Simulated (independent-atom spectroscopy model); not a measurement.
Model calculation of the refractive index n = 1 − δ + i β from Henke atomic scattering factors, independent atoms; the tables cover 30 eV to 30 keV.

The intended calculation: MgMnF₅, density 3.142 g/cm³, photon energy 17479.3 eV.

**Question.** This was typed. What does the program do?

```yaml
formula: MgMnF5
density: -3.142   # g/cm3
photon_energy: 17479.3   # eV
```

**Answer.** It refuses the input: density must be positive. The density has a minus sign. The sound input gives δ = 2.021e-06 and β = 2.007e-08.
